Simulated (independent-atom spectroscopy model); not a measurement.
Ion backscattering of BaLiZr₂F₁₁

Material: BaLiZr₂F₁₁, density 4.724 g/cm³ (from a DFT-relaxed cell). Simulated ion backscattering from a thin film (Rutherford cross sections with L'Ecuyer screening, mean atomic weights, no energy loss or resonances); ideal resolution, and atoms about as light as the ion give no peak.

Input settings:

```yaml
task: "rbs"
elements: ["Ba", "Li", "Zr", "F"]
counts: [1, 1, 2, 11]
density: 4.724   # g/cm^3
ion: "He"
ion_energy: 1.5   # MeV
scattering_angle: 120   # deg
```

Conditions: 1.5 MeV ⁴He ions, scattering angle 120°.

| energy (keV) | assignment | relative intensity | kinematic factor | cross section (b/sr) |
| --- | --- | --- | --- | --- |
| 202 | Li | 0.18 | 0.1344 | 0.0228 |
| 789 | F | 26.7 | 0.5258 | 0.315 |
| 1315 | Zr | 100.0 | 0.8766 | 6.48 |
| 1374 | Ba | 97.6 | 0.9162 | 12.6 |
